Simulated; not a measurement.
**BeS: computed property card**

BeS:
```yaml
crystal:
  lattice:
    - [3.41151, 0.00000, 0.00000]
    - [-1.70576, 2.95446, 0.00000]
    - [0.00000, 0.00000, 5.62446]
  atoms:
    - { symbol: Be, position: [0.33333, 0.66667, 0.99946] }
    - { symbol: S, position: [0.66667, 0.33333, 0.12554] }
    - { symbol: Be, position: [0.66667, 0.33333, 0.49946] }
    - { symbol: S, position: [0.33333, 0.66667, 0.62554] }
```

Space group P6_3mc (No. 186), wurtzite; conventional cell a = 3.4115 Å, b = 3.4115 Å, c = 5.6245 Å, α = 90.00°, β = 90.00°, γ = 120.00°.

Method: PBEsol in a plane-wave PAW code. Structure relaxed to zero pressure with the same functional. Other levels are named where they apply.

### Cell and energy

Volume per atom: 14.17 Å³
Density: 2.41 g/cm³
Formation energy from the elements (no fitted shifts): -1.10 eV/atom

### Electronic structure

- Band gap = 3.44 eV (indirect)
- Valence-band maximum = at Γ
- Conduction-band minimum = at K (2 equivalent valleys)
- Smallest direct gap on the standard path = 5.01 eV
- Electron effective mass = 0.30, 0.51, 0.51 mₑ (principal values)
- Hole effective mass, band 1 of 2 at the edge = 1.5 along x, 1.3 along z (mₑ)
- Hole effective mass, band 2 of 2 at the edge = 0.26 along x, 1.3 along z (mₑ)
- HSE06 gap on the PBEsol cell = 4.58 eV

### Mechanics

- Bulk modulus (Birch–Murnaghan fit) = 96.8 GPa
- Pressure derivative B′ = 3.8
- Elastic constants (relaxed ions, GPa) = C11 = 191, C12 = 57.1, C13 = 39.2, C33 = 220, C44 = 54.5
- Mechanical stability = stable (all eigenvalues of C positive)
- Hill bulk and shear moduli = 96.9 and 65.2 GPa
- Young's modulus = 160 GPa
- Poisson's ratio = 0.23
- Debye temperature from the elastic constants = 709 K
- Piezoelectric stress constants (proper, relaxed ions, C/m²) = e15 = e24 = -0.05, e31 = e32 = -0.04, e33 = 0.21

### Dielectric response

- Electronic dielectric constant ε∞ (DFPT): 5.36 (xx = yy), 5.48 (zz)
- Static dielectric constant ε0 (ions relaxed, cell fixed): 7.06 (xx = yy), 7.48 (zz)
- Born charges (a third of the trace): Be +1.56, S -1.56 e
- Largest static χ(2) component: 7.5 pm/V

### Phonons

Highest zone-centre frequency (without LO–TO term): 610 cm⁻¹
Zone-centre stability: no imaginary mode at Γ
Dynamical stability on the path: stable (no imaginary branch)
Zero-point energy: 75.3 meV/atom
Vibrational entropy at 300 K: 15.3 J/(K·mol of atoms)

The start of the workflow was typed in or built on a structure type; neither database checked (COD, Materials Project) lists it. COD files the formula under space group No. 216. Whether it is the stable phase at ambient conditions was not checked. Symmetry was held in the PBEsol relaxation. Signs of piezoelectric constants follow the polarity of the cell as given. The references are the lowest solids computed at this level, not always the standard phases.

Potentials: the earlier of the program's two PAW sets. The files were generated under PBE; for other functionals the program regenerates the frozen cores, and for LDA and PBEsol the local potential too.
